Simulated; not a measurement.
Ti$_{2}$B$_{2}$Ru: settings compared

Input:

```yaml
crystal:
  lattice:
    - [5.944709, 0.0, 0.0]
    - [0.0, 5.944709, 0.0]
    - [0.0, 0.0, 3.214255]
  atoms:
    - { symbol: Ti, position: [0.18, 0.68, 0.5] }
    - { symbol: Ti, position: [0.32, 0.18, 0.5] }
    - { symbol: Ti, position: [0.82, 0.32, 0.5] }
    - { symbol: Ti, position: [0.68, 0.82, 0.5] }
    - { symbol: Ru, position: [0.0, 0.0, 0.0] }
    - { symbol: Ru, position: [0.5, 0.5, 0.0] }
    - { symbol: B, position: [0.389, 0.889, 0.0] }
    - { symbol: B, position: [0.111, 0.389, 0.0] }
    - { symbol: B, position: [0.611, 0.111, 0.0] }
    - { symbol: B, position: [0.889, 0.611, 0.0] }
  symmetry: { tolerance: 0.0003 }
kpoints:
  mp_grid: { grid: [3, 3, 6], shift: [0, 0, 0] }
magnetization:
  spin_polarized: false
scf:
  occupations: { method: fermi_dirac }
hamiltonian:
  pseudopotentials: { kind: paw }
  xc: lda
basis:
  ecutwfc: 420
output:
  forces: true
  stress: true
  eigenvalues: true
```

Launch command:

```bash
dft run input.yaml --threads 1 --pin off --max-ram 2560MiB --backend cpu --events-out ev --progress --plain --runs-dir out
```

Origin of the cell: a known structure type with other elements, at an estimated volume, so it need not be a known compound.

The smearing width isn't typed, so it takes its default of 0.1 eV.

Output of this run (shortened):

```
Pseudopotentials: kind: paw
Pseudopotential: Ti, paw, valence charge 12, recommended cutoff 420 eV (normal), Ti.paw
Pseudopotential: Ru, paw, valence charge 16, recommended cutoff 420 eV (normal), Ru.paw
Pseudopotential: B, paw, valence charge 3, recommended cutoff 420 eV (normal), B.paw
Functional definition: SPW92
  exchange = slater_x
  correlation = pw_c
Crystal: 10 atoms, lattice volume = 113.590 Å³
Basis set: ecut = 420 eV, 2203 PW (Γ)
Bands: 56, of which v1, the nominal top of the filled ones, is band 46 counted from 1 (45 counted from 0)
Symmetry: 16 space group operations
Space group: P4/mbm (ITA 127), of the structure as read, at distance tolerance 1.5e-3 Å
k-points: 12 of 54
[… 8 lines left out …]
Initial density: superposition of atomic densities (neutral atoms: chi_scale 0, normalization atom), corrected by the library's trained network
Functional: x = slater, c = lda
SCF iter   1: F=—  HF=-21925.749104 eV  Δρ=1.25e-2  dr2=1.97e-1
SCF iter   2: F=—  HF=-21925.727728 eV  Δρ=5.72e-3  dr2=3.88e-2
SCF iter   3: F=—  HF=-21925.722216 eV  Δρ=1.01e-3  dr2=6.42e-4
SCF iter   4: F=—  HF=-21925.722139 eV  Δρ=1.99e-4  dr2=6.53e-5
SCF iter   5: F=—  HF=-21925.722129 eV  Δρ=6.02e-5  dr2=6.44e-6
SCF iter   6: F=—  HF=-21925.722128 eV  Δρ=1.97e-5  dr2=3.37e-7
SCF iter   7: F=-21925.722128 eV  HF=-21925.722128 eV  Δρ=4.21e-6  dr2=2.12e-8
SCF 1 converged in 7 iterations: F = -21925.722128 eV  dr2 = 2.12e-8
SCF converged after 7 iterations
Free energy (F): -21925.722128 eV
Harris-Foulkes:  -21925.722128 eV  (|F-HF|=1.34e-8)
Internal energy: -21925.638248 eV  (E = F + TS)
E sigma→0 (E₀):  -21925.680188 eV
Entropy (-TS):   -0.083880 eV (-8.388 meV/atom)
Fermi energy:    16.039136 eV
--- Per-component energies (eV) ---
  E_band       = -723.044317
  E_kinetic    = 2306.842281
  E_local      = -6277.323567  (includes V_loc(G=0)·N_el)
  E_nonlocal   = 782.948323
  E_hartree    = 2364.303151
  E_xc         = -897.105225
  E_vxc        = -1121.236090  (∫ρ·V_xc dr)
  E_paw        = -10964.921541  (= ΣΔE_a)
  E_vpaw       = -1142.879572  (= ΣTr[D̂ρ^β])
  E_aug_tail   = -0.000112  (compensation charges beyond the density's cutoff)
  E_ewald      = -9243.012067
  E_core_change = 2.630508  (= ΣΔE_core)
  E_smearing   = -0.083880  (= −TS)
  Σ components = -21925.722128   (vs F -21925.722128, Δ=0.00e0)
--- Forces (eV/Å), atoms counted from 1 ---
  atom   1  Ti    -0.254576    -0.254576     0.000000
  atom   2  Ti     0.254576    -0.254576     0.000000
[… 3 lines left out …]
  atom   6  Ru    -0.000000    -0.000000     0.000000
  atom   7  B      0.239725     0.239725     0.000000
  atom   8  B     -0.239725     0.239725     0.000000
  atom   9  B     -0.239725    -0.239725     0.000000
  atom  10  B      0.239725    -0.239725     0.000000
  max |Σ_I F_I| component: 1.11e-16 eV/Å
--- Stress (GPa, compression-positive) ---
      -20.553745       0.000000       0.000000
        0.000000     -20.553745       0.000000
        0.000000       0.000000     -16.647454
  P = ⅓ Tr σ = -19.2516 GPa (-192.516 kbar)
```

The same input was run again with these changes:

1. `hamiltonian.hubbard` default → { sites: [{ species: Ru, l: d, u_eff: 3.0 }], double_counting: fll }; `scf.lower_state_search` default → "off"
2. `scf.occupations.method` fermi_dirac → methfessel_paxton; `scf.occupations.width` default → 0.01
3. `kpoints.mp_grid.shift` [0, 0, 0] → [0.5, 0.5, 0.5]
4. `scf.max_iter` default → 5

```
 run                end  SCF iterations  P (GPa)  max force component (eV/Å)  moment (μB)  ΔE(σ→0) (meV/atom)
base          converged               7   -19.25                       0.255            –                   0
   1          converged              10   -18.82                       0.322            –                   –
   2          converged               7   -19.43                       0.253            –               -0.51
   3          converged               7   -19.37                       0.224            –               -3.73
   4  SCF not converged               5        –                           –            –                   –
```

Energies are compared only where functional, datasets, charge and starting cell are the same.

Caveats of the base run: no moments, though an odd count or open d shells may carry them; the k mesh is coarse if the cell is a metal.

The base run ran for 9.9 s on 1 thread of AMD EPYC 7R43 64-Core Processor (Zen 3), with other jobs on the host, peak memory 0.44 GiB, from the program's own first density.
